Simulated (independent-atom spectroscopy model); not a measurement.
Ion backscattering of CsSc₃F₁₀

Material: CsSc₃F₁₀, density 3.607 g/cm³ (from a DFT-relaxed cell). Calculated for a thin film: kinematic factor at the mean atomic weight, Rutherford cross section in the laboratory frame with L'Ecuyer screening, area = atoms × cross section. Energy loss, isotope splitting and nuclear resonances are left out, resolution is ideal, and atoms about as light as the ion give no peak.

Input settings:

```yaml
task: "rbs"
elements: ["Cs", "Sc", "F"]
counts: [1, 3, 10]
density: 3.607   # g/cm^3
ion: "He"
ion_energy: 2.0   # MeV
scattering_angle: 170   # deg
```

Conditions: 2 MeV ⁴He ions, scattering angle 170°.

| energy (keV) | assignment | relative intensity | kinematic factor | cross section (b/sr) |
| --- | --- | --- | --- | --- |
| 856 | F | 24.8 | 0.4278 | 0.0974 |
| 1403 | Sc | 43.5 | 0.7016 | 0.569 |
| 1775 | Cs | 100.0 | 0.8873 | 3.93 |

Q: How do the shares of the listed intensity compare with the atomic fractions?

A: Cs: 59.4 % of the intensity, 7.1 % of the atoms; Sc: 25.8 % of the intensity, 21.4 % of the atoms; F: 14.7 % of the intensity, 71.4 % of the atoms. The Rutherford cross section grows roughly as Z².
